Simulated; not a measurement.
## From formation energies to a reaction energy: Ta2AlN3

Method: DFT PBE, scalar-relativistic, plane waves, PAW. All cells share a 420 eV cutoff and Γ-centred k meshes spaced at most about 0.3 Å⁻¹ (about 0.25 or finer for metals, 2π included). No spin polarisation.

Energies over the elements count from the elements' standard structures at the same level (N₂ as a molecule), with no fitted energy shifts.

All energies are static (0 K, no zero-point motion). Spin–orbit coupling, which can matter for Ta, is left out.

A trial structure of Ta2AlN3 (reached from: Ta and Al ordered on zinc blende sites; relaxed: space group P3m1 (No. 156), a = 3.203 Å, c = 8.420 Å) has a formation energy of -0.833 eV/atom. At its composition the lowest mixture among the elements and 11 reference phases computed alike (others may be missing) consists of these:

| phase | source | ΔE_f (eV/atom) |
| --- | --- | --- |
| AlN (P6_3mc) | COD | -1.368 |
| TaN (P-62m) | Materials Project | -1.164 |

Question: Write the balanced decomposition and find its energy per atom, per formula unit and per mole of formula units.

Answer: Balancing Ta, Al and N gives Ta2AlN3 → AlN + 2 TaN. The left side holds 6 atoms, and the products take 2/6 (AlN) and 4/6 (TaN) of them. The mixture therefore lies at 2/6 × (-1.368) + 4/6 × (-1.164) = -1.232 eV/atom. The reaction energy is -1.232 − (-0.833) = -0.399 eV/atom. Times 6 atoms that is -2.394 eV per Ta2AlN3, and times 96.485 it is -231 kJ per mole of Ta2AlN3. Decomposition is downhill, so the trial structure is unstable against this mixture.
